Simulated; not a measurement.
SiC (rock salt, Fm-3m) at seven volumes, the unnamed program at the PBE level (PAW), scaled uniformly. One row is withheld.

| V (Å³/atom) | P (GPa) |
|---|---|
| 7.587 | 28.67 |
| 7.837 | 17.87 |
| 8.087 | 8.08 |
| 8.337 | 0.00 |
| 8.587 | -6.54 |
| 8.837 | -11.99 |
| 9.087 | ? |

Fit the shown pressures and predict the withheld one.

P = (3/2)B₀(x^(7/2) − x^(5/2))[1 + (3/4)(B′ − 4)(x − 1)] with x = (V₀/V)^(2/3). Least squares on the six rows gives V₀ = 8.343 Å³/atom, B₀ = 241 GPa, B′ = 4.79. At V = 9.087, x = 0.9446 and P = -16.79 GPa. The run itself gave -17.34 GPa.

This is a known high-pressure phase of the composition, computed here at zero pressure and temperature. Symmetry was held in the PBE relaxation; its stability against distortions is not shown here. Its formation energy is positive at this level, so the cell may be metastable or incomplete.

Potentials: the later of the program's two PAW sets.
